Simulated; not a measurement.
**Is this Cs3LaF2 stable against decomposition?**

These are results of DFT PBE, scalar-relativistic, plane waves, PAW, not measurements. All cells share a 420 eV cutoff and Γ-centred k meshes spaced at most about 0.3 Å⁻¹ (about 0.25 or finer for metals, 2π included). No spin polarisation.

The zero of energy is the elements' standard structures at the same level (F₂ as a molecule); no fitted shifts are applied.

Temperature and zero-point effects are left out.

The competitors are the elements and 3 reference phases of this chemical system (from databases or known types, among them LaF2, LaF3), relaxed at the same level; some compounds that the Crystallography Open Database lists aren't among them, so the margin is a lower bound.

The candidate was reached from: random cell.

```xyz
6
Lattice="6.0752 0.0000 0.0000 0.0000 6.0752 0.0000 0.0000 0.0000 8.5526" Properties=species:S:1:pos:R:3 pbc="T T T"
Cs    0.0000    3.0376    0.0000
Cs    3.0376    0.0000    0.0000
Cs    3.0376    3.0376    4.2763
La    3.0376    3.0376    0.0000
F     0.0000    0.0000    4.2763
F     0.0000    0.0000    0.0000
```

Question: Where does it stand against these competitors?

Answer: Not stable. Its formation energy is -0.444 eV/atom. The lowest competing mixture at this composition is this:

| phase | space group | source | share of atoms | ΔE_f (eV/atom) |
| --- | --- | --- | --- | --- |
| Cs | - | element | 0.5000 | -0.0025 |
| La | - | element | 0.0556 | 0.000 |
| LaF3 | P-3c1 (No. 165) | Materials Project | 0.4444 | -4.139 |

The lowest database cell of Cs (-0.0025) lies slightly below the reference, hence the non-zero entry.

The mixture lies at -1.841 eV/atom, and the candidate lies at least 1.40 eV/atom above it. The candidate matches no cell in the subsets of the Crystallography Open Database and the Materials Project at hand. The margin is far too high for a likely synthesis.
